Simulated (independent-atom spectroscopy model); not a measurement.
X-ray reflectivity of In₂O₃ / GaAs

Simulated: specular X-ray reflectivity by Parratt recursion with Névot-Croce roughness and Henke factors; no beam divergence or background; θ is the grazing angle of incidence, not 2θ. Photon energy 8047.8 eV; layers from the top.

| layer | density (g/cm³) | thickness (nm) | roughness of its top (nm) |
| --- | --- | --- | --- |
| In₂O₃ | 6.75 | 51.3 | 0.68 |
| GaAs | 5.32 | substrate | 0.67 |

(θ (°), log₁₀ R): (0.070, -0.01), (0.090, -0.02), (0.110, -0.02), (0.130, -0.03), (0.150, -0.03), (0.170, -0.04), (0.190, -0.05), (0.210, -0.05), (0.230, -0.06), (0.250, -0.07), (0.270, -0.09), (0.290, -0.10), (0.310, -0.13), (0.330, -0.18), (0.350, -0.31), (0.370, -0.57), (0.390, -0.84), (0.410, -0.96), (0.430, -1.19), (0.450, -1.32), (0.470, -1.35), (0.490, -1.63), (0.510, -1.65), (0.530, -1.66), (0.550, -1.92), (0.570, -1.98), (0.590, -1.91), (0.610, -2.09), (0.630, -2.31), (0.650, -2.20), (0.670, -2.22), (0.690, -2.48), (0.710, -2.56), (0.730, -2.43), (0.750, -2.53), (0.770, -2.79), (0.790, -2.78), (0.810, -2.67), (0.830, -2.80), (0.850, -3.06), (0.870, -2.99), (0.890, -2.89), (0.910, -3.04), (0.930, -3.30), (0.950, -3.21), (0.970, -3.11), (0.990, -3.26), (1.010, -3.52), (1.030, -3.43), (1.050, -3.32), (1.070, -3.46), (1.090, -3.73), (1.110, -3.65), (1.130, -3.53), (1.150, -3.65), (1.170, -3.93), (1.190, -3.88), (1.210, -3.73), (1.230, -3.83), (1.250, -4.11)

The reflectivity stays below one half from 0.35° on. Away from its ends the grid shows 9 minima deeper than 0.02 in log₁₀ R, and log₁₀ R is -4.1 at 1.25°.
